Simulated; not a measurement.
# CrB-type ThIn

Method: PBEsol, scalar-relativistic; no spin polarisation; PAW, 420 eV, Γ-centred 8×8×8 mesh, 0.05 eV Gaussian smearing; PAW files: the program's generated set soft_2.

```xyz
4
Lattice="2.2806 -5.8528 0.0000 2.2806 5.8528 0.0000 0.0000 0.0000 4.3679" Properties=species:S:1:pos:R:3 pbc="T T T"
Th    2.2806   -4.1776    1.0920
Th    2.2806    4.1776    3.2759
In    2.2806   -0.9403    1.0920
In    2.2806    0.9403    3.2759
```

This is a trial structure; measured cells of the compound in the Crystallography Open Database are in space group Pbcm.

Cell and atoms are those of this level's equilibrium.

The cell has space group Cmcm (read at 0.01 Å). In it the stress is 0.05, -0.03, 0.03, 0.00, 0.00, 0.00 GPa and the largest force component 0.005 eV/Å. Each change below starts from this cell, without further relaxation. Stress is in GPa, positive in compression, in the order xx, yy, zz, yz, xz, xy; energies are counted from the cell above and are free energies with the smearing's entropy, which match forces and stress in a metal.

**Question.** What happens when atom 2 (Th) is moved by 0.20 Å along y?

**Answer.** The energy changes by 97.9 meV per cell, and the force on it along the shift is -0.966 eV/Å (−F/u = 4.83 eV/Å²). Stress: 1.88, -0.10, 0.86, 0.00, 0.00, 0.00.
```
atom  Fx (eV/Å)      Fy     Fz
 Th1      0.000   0.218  0.000
 Th2      0.000  -0.966  0.000
 In3      0.000   0.076  0.000
 In4      0.000   0.672  0.000
```
In a harmonic crystal the energy would rise by −½F·u = ½ × 4.83 × 0.20² eV = 96.6 meV, which matches.

**Question.** What stress follows from an engineering strain of 1 % in xy, atoms carried along?

**Answer.** 0.06, -0.02, 0.03, 0.00, 0.00, -0.37 GPa; the energy changes by 1.3 meV per cell.
| atom | Fx (eV/Å) | Fy | Fz |
| --- | --- | --- | --- |
| Th1 | -0.044 | 0.006 | 0.000 |
| Th2 | 0.044 | -0.006 | 0.000 |
| In3 | -0.009 | -0.004 | 0.000 |
| In4 | 0.009 | 0.004 | 0.000 |
The change of the stress over the strain gives a clamped-atom stiffness of about 37 GPa for this component.
In a harmonic crystal the energy would rise by V(½Cε² − σ₀ε), with σ₀ the stress of the unstrained cell, = 1.3 meV, which matches.

These numbers lack spin–orbit coupling.

Timing: 3 timed runs behind this (PBEsol single point; inputs of 4 atoms) needed 9.6 to 26 s of wall time each, on 4 threads (processor not recorded). Launch command: `dft run input.yaml --threads 4 --pin off --max-ram 4096MiB --backend cpu --events-out ev --progress --plain --runs-dir out`. The program was a development build.
